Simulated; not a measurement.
C:
```cif
data_C12
_chemical_formula_sum 'C12'
_space_group_name_H-M_alt 'P41212'
_space_group_IT_number 92
_space_group_name_Hall 'P 4abw 2nw'
_cell_length_a 3.80228
_cell_length_b 3.80228
_cell_length_c 4.68131
_cell_angle_alpha 90.000
_cell_angle_beta 90.000
_cell_angle_gamma 90.000
loop_
_atom_site_label
_atom_site_type_symbol
_atom_site_symmetry_multiplicity
_atom_site_Wyckoff_symbol
_atom_site_fract_x
_atom_site_fract_y
_atom_site_fract_z
_atom_site_occupancy
C1 C 4 a 0.42429 0.42429 0.00000 1
C2 C 8 b 0.12087 0.33330 0.21641 1
```

Relaxed at zero pressure with the unnamed program at the PBE level (PAW).

Question: The volume is lowered by 3 % and shape and atoms relax at that volume. What pressure results, and how do the axes share the change?

Answer: 12.8 GPa; a -0.9 %, b -0.9 %, c -1.2 %; the energy rises by 7 meV/atom.

Question: The gap sampled on the k-mesh is 4.98 eV before. And after?

Answer: 5.04 eV.

Question: Give the new structure.

Answer: 
Space group P4₁2₁2 (No. 92); a = 3.768 Å, b = 3.768 Å, c = 4.625 Å, α = 90.00°, β = 90.00°, γ = 90.00°

```
atom  site  symmetry       x       y       z
----  ----  --------  ------  ------  ------
C       4a       ..2  0.4242  0.4242  0.0000
C       8b         1  0.1206  0.3333  0.2178
```

The phase is kept; no other phase was compared at this pressure.

Space group P4_12_12. The start of the workflow was typed in or built on a structure type; neither database checked (COD, Materials Project) lists it. It is not the phase usual at ambient conditions (space group No. 194, 227). The PBE relaxation kept the symmetry of its start; whether a distortion lowers the energy is not shown. The volume moved by 26 % from the start of the relaxation.

Potentials: the earlier of the program's two PAW sets.
